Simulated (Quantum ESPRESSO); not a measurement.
Field gradients of RbSrCO3F from a PBE PAW density (pw.x of a modified build of Quantum ESPRESSO, JTH datasets) with the all-electron reconstruction of Petrilli and co-workers. The input of pw.x:

```
&CONTROL
  calculation = 'scf'
  prefix = 'x'
  pseudo_dir = './pseudo'
  outdir = './out'
  tprnfor = .true.
/
&SYSTEM
  ibrav = 0
  nat = 7
  ntyp = 5
  ecutwfc = 45
  ecutrho = 180
  occupations = 'fixed'
  nbnd = 28
/
&ELECTRONS
  conv_thr = 1e-11
/
ATOMIC_SPECIES
Rb 85.468 Rb.GGA_PBE-JTH.UPF
Sr 87.620 Sr.GGA_PBE-JTH.UPF
C 12.011 C.GGA_PBE-JTH.UPF
O 15.999 O.GGA_PBE-JTH.UPF
F 18.998 F.GGA_PBE-JTH.UPF
CELL_PARAMETERS angstrom
    5.374840008107     0.000000000000     0.000000000000
   -2.687420004054     4.654747988298     0.000000000000
    0.000000000000     0.000000000000     4.865270000000
ATOMIC_POSITIONS crystal
Rb     0.666667000000     0.333333000000     0.000000000000
Sr     0.000000333333    -0.000000333333     0.500000000000
C      0.333333666667     0.666666333333     0.500000000000
O      0.477648688027     0.955296376054     0.500000000000
O      0.477648688027     0.522351311973     0.500000000000
O      0.044703623946     0.522351311973     0.500000000000
F      0.000000333333    -0.000000333333     0.000000000000
K_POINTS automatic
5 5 5 0 0 0
```
The cell was made here from a computed Materials Project entry: O4 and its equivalents moved by 0.04 Å along (0.00, 1.00, 0.00), space group kept. The parent is RbSrCO3F in P-6m2; whether this form has been observed was not checked. Stability against distortions was not tested.

Vzz is the sum of three terms, each taken along its main axis: the smooth valence density, the ions (nucleus and frozen core) with the augmentation charges of all other spheres, and the all-electron minus smooth density in the atom's own sphere. The split hangs on the datasets.  Cores are frozen. Against all-electron runs on small test molecules, this scheme's |Vzz| missed by +9 % on C, −2 to +6 % on O, −6 to +4 % (−29 % in KF) on F. Rb, Sr had no test against all-electron runs.

```tsv
site	smooth valence density	ions and other spheres	own sphere	Vzz (a.u.)
Rb (atom 1)	-0.113	0.098	?	?
Sr (atom 2)	0.038	-0.039	?	?
C (atom 3)	1.307	-1.119	?	?
O (atoms 4, 5, 6)	-0.210	0.522	?	?
F (atom 7)	-0.322	0.342	?	?
```

Q: Fill in the missing entries.

A: 
- Rb (atom 1), own sphere: -0.449
- Rb (atom 1), Vzz (a.u.): -0.463
- Sr (atom 2), own sphere: -0.146
- Sr (atom 2), Vzz (a.u.): -0.147
- C (atom 3), own sphere: 0.154
- C (atom 3), Vzz (a.u.): 0.341
- O (atoms 4, 5, 6), own sphere: 0.969
- O (atoms 4, 5, 6), Vzz (a.u.): 1.282
- F (atom 7), own sphere: 0.047
- F (atom 7), Vzz (a.u.): 0.067
